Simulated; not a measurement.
Frozen-phonon scan for Cu3Au (Cu3Au type)

Cu₃Au (Cu3Au type)

```
Cu3Au
1.0
    7.56101     0.00000     0.00000
    3.78050     3.78050     0.00000
    0.00000     0.00000     3.78050
Cu Au
6 2
Direct
  0.75000   0.50000   0.50000
  0.25000   0.50000   0.50000
  0.00000   0.50000   0.00000
  0.50000   0.50000   0.00000
  0.25000   0.00000   0.50000
  0.75000   0.00000   0.50000
  0.00000   0.00000   0.00000
  0.50000   0.00000   0.00000
```

The atoms are displaced by Q × the pattern below (from a DFPT mode at M = (0.5, 0.5, 0.0), largest move 1; Q in Å), at fixed cell. It is one choice among 2 degenerate patterns. (q is in reciprocal vectors of the primitive cell; the cell shown is doubled to hold the pattern.)

```csv
atom,x,y,z
Cu3,0.000,1.000,0.000
Cu4,0.000,-1.000,0.000
Au7,-0.321,0.000,0.000
Au8,0.321,0.000,0.000
```

Atoms not listed stay in place.

These are PBE (plane waves to 420 eV, PAW, scalar-relativistic) values and carry that method's errors. k mesh 12×12×12 (Γ-centred), Fermi-Dirac smearing 0.05 eV. The energy includes the smearing's −TS. Stress and pressure are positive under compression. With partly filled bands, energies and forces of such displacements shift with the k mesh and the smearing. Cu3Au is run without spin polarisation. Cu3Au was relaxed with its symmetry unable to fall. Spin-orbit coupling is left out, though Au is heavy. ΔE is measured from the undisplaced structure.

```json
[
 {"Q (Å)": "-0.100", "ΔE (meV/cell)": "112", "−dE/dQ from forces (eV/Å)": "2.265", "P (GPa)": "0.7"},
 {"Q (Å)": "-0.083", "ΔE (meV/cell)": "77", "−dE/dQ from forces (eV/Å)": "1.874", "P (GPa)": "0.5"},
 {"Q (Å)": "-0.067", "ΔE (meV/cell)": "49", "−dE/dQ from forces (eV/Å)": "1.491", "P (GPa)": "0.3"},
 {"Q (Å)": "-0.050", "ΔE (meV/cell)": "28", "−dE/dQ from forces (eV/Å)": "1.113", "P (GPa)": "0.2"},
 {"Q (Å)": "-0.033", "ΔE (meV/cell)": "12", "−dE/dQ from forces (eV/Å)": "0.739", "P (GPa)": "0.1"},
 {"Q (Å)": "-0.017", "ΔE (meV/cell)": "3", "−dE/dQ from forces (eV/Å)": "0.369", "P (GPa)": "0.0"},
 {"Q (Å)": "0.000", "ΔE (meV/cell)": "0", "−dE/dQ from forces (eV/Å)": "0.000", "P (GPa)": "0.0"},
 {"Q (Å)": "0.017", "ΔE (meV/cell)": "3", "−dE/dQ from forces (eV/Å)": "-0.369", "P (GPa)": "0.0"},
 {"Q (Å)": "0.033", "ΔE (meV/cell)": "12", "−dE/dQ from forces (eV/Å)": "-0.739", "P (GPa)": "0.1"},
 {"Q (Å)": "0.050", "ΔE (meV/cell)": "28", "−dE/dQ from forces (eV/Å)": "-1.113", "P (GPa)": "0.2"},
 {"Q (Å)": "0.067", "ΔE (meV/cell)": "49", "−dE/dQ from forces (eV/Å)": "-1.491", "P (GPa)": "0.3"},
 {"Q (Å)": "0.083", "ΔE (meV/cell)": "77", "−dE/dQ from forces (eV/Å)": "-1.874", "P (GPa)": "0.5"},
 {"Q (Å)": "0.100", "ΔE (meV/cell)": "112", "−dE/dQ from forces (eV/Å)": "-2.265", "P (GPa)": "0.7"}
]
```

Read from the data:

- Energy at Q = 0.100 Å: 112 meV/cell
- Space group of the distorted cell: Cmmm (No. 65), lowered from Pm-3m
- Symmetry of the curve: even: the same for both signs
- Shape of the curve: a single well with its minimum at or next to zero displacement
- Harmonic wavenumber from the curvature (finite differences): 189 cm⁻¹
- Wavenumber by perturbation theory (DFPT, on another k mesh): 189 cm⁻¹

(For displaced atoms, the force is minus the slope of the energy, and its curvature is a force constant, which sets phonon frequencies.)
